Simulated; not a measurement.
# Convergence notes, G0W0 on MgCdS2 (ordering on rocksalt)

MgCdS2 as one 4-atom ordering (R-3m) on the rocksalt lattice, relaxed with r2SCAN; one-shot G0W0 without spin-orbit coupling. These are computed values for a spin-unpolarised cell that may be hypothetical; none is a measurement.

```cif
data_structure
_symmetry_space_group_name_H-M 'R-3m:H'
_symmetry_Int_Tables_number 166
_cell_length_a 3.7736
_cell_length_b 3.7736
_cell_length_c 18.5048
_cell_angle_alpha 90.000
_cell_angle_beta 90.000
_cell_angle_gamma 120.000
_cell_volume 228.20
loop_
_atom_site_label
_atom_site_type_symbol
_atom_site_symmetry_multiplicity
_atom_site_Wyckoff_symbol
_atom_site_fract_x
_atom_site_fract_y
_atom_site_fract_z
_atom_site_occupancy
Mg1 Mg 3 a 0.00000 0.00000 0.00000 1
Cd1 Cd 3 b 0.33333 0.66667 0.16667 1
S1 S 6 c 0.00000 0.00000 0.25411 1
```

Gaps are read over the mesh points alone. G0W0 values are finite-basis, finite-mesh values.
```
 start       potentials      frequency model   mesh  empty bands  screening cutoff (eV)  Kohn-Sham gap (eV)  G0W0 gap (eV)        rough cost
   PBE              PAW  contour deformation  4×4×4          123                     80                1.40           2.27  2.1 core-minutes
   PBE              PAW  contour deformation  4×4×4          286                    140                1.40           2.36    7 core-minutes
   PBE              PAW  contour deformation  4×4×4          525                    210                1.40           2.42   26 core-minutes
 HSE06              PAW  contour deformation  4×4×4          286                    140                2.42           2.88   13 core-minutes
   LDA              PAW  contour deformation  4×4×4          286                    140                1.14           2.28    7 core-minutes
r2SCAN              PAW  contour deformation  4×4×4          286                    140                1.95           2.70    9 core-minutes
   PBE              PAW     Godby-Needs pole  4×4×4          286                    140                1.40           2.35    8 core-minutes
   PBE              PAW  contour deformation  6×6×6          123                     80                1.41           2.29   20 core-minutes
   PBE  norm-conserving  contour deformation  4×4×4          286                    140                1.40           2.35   22 core-minutes
```

Over the mesh points the PBE gap of 1.40 eV becomes a quasiparticle gap of 2.42 eV (T to F), a change of +1.02 eV. Renormalisation factors Z lie between 0.73 and 0.80.

Raising bands and cutoff together moves the gap by +0.09 eV (80 to 140 eV), then +0.06 eV (140 to 210 eV); the last step is still large, so the basis limit isn't reached. Starting from HSE06 (2.42 eV against PBE's 1.40 eV) gives 2.88 eV, +0.52 eV from G0W0@PBE at the same screening cutoff. Starting from LDA (1.14 eV against PBE's 1.40 eV) gives 2.28 eV, -0.08 eV from G0W0@PBE at the same screening cutoff. Starting from r2SCAN (1.95 eV against PBE's 1.40 eV) gives 2.70 eV, +0.34 eV from G0W0@PBE at the same screening cutoff. The Godby-Needs plasmon pole differs from contour deformation by -0.01 eV. A 6×6×6 mesh in place of 4×4×4 changes the opening over PBE by +0.01 eV (the gap on the mesh by +0.02 eV). Norm-conserving potentials (wave cutoff 1143 eV against 420 eV) shift the quasiparticle gap by -0.01 eV and the PBE gap by 0.00 eV. r2SCAN runs take a wave cutoff of 500 eV.

With a shallow d shell on the cation, G0W0 converges slowly in bands and cutoff, so these values are in doubt.

Hardware for the timed runs behind this: 2 threads of Arm Neoverse V1. The hosts were shared with other jobs. The program was a development build.
